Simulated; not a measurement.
One stationary structure of La: a hypothetical hcp form (the stable form at room temperature is double hcp). Space group P6₃/mmc (No. 194), AFLOW prototype A_hP2_194_c (A3, as in Mg). The numbers are results of PBE (plane waves to 420 eV, PAW, scalar-relativistic), not measurements.

```cif
data_La2
_chemical_formula_sum 'La2'
_space_group_name_H-M_alt 'P63/mmc'
_space_group_IT_number 194
_space_group_name_Hall '-P 6c 2c'
_cell_length_a 3.76882
_cell_length_b 3.76882
_cell_length_c 6.11814
_cell_angle_alpha 90.000
_cell_angle_beta 90.000
_cell_angle_gamma 120.000
loop_
_atom_site_label
_atom_site_type_symbol
_atom_site_symmetry_multiplicity
_atom_site_Wyckoff_symbol
_atom_site_fract_x
_atom_site_fract_y
_atom_site_fract_z
_atom_site_occupancy
La1 La 2 c 0.33333 0.66667 0.25000 1
```

| Property | Value |
|---|---|
| Volume per atom | 37.63 Å³ |
| Density | 6.13 g/cm³ |
| Band gap | zero (metallic) |
| Density of states at the Fermi level | about 2.1 states/eV/atom (0.05 eV Fermi–Dirac broadening, 14×14×8 k-mesh) |
| Shortest distances | La–La 3.754 Å (6×), 3.769 Å (6×) |
| k-mesh | 14×14×8 |

The run was done without spin polarisation, so magnetism was not tested.

The run could not lose the symmetry of its start.

All atoms sit on sites fixed by symmetry, so only the cell could relax.
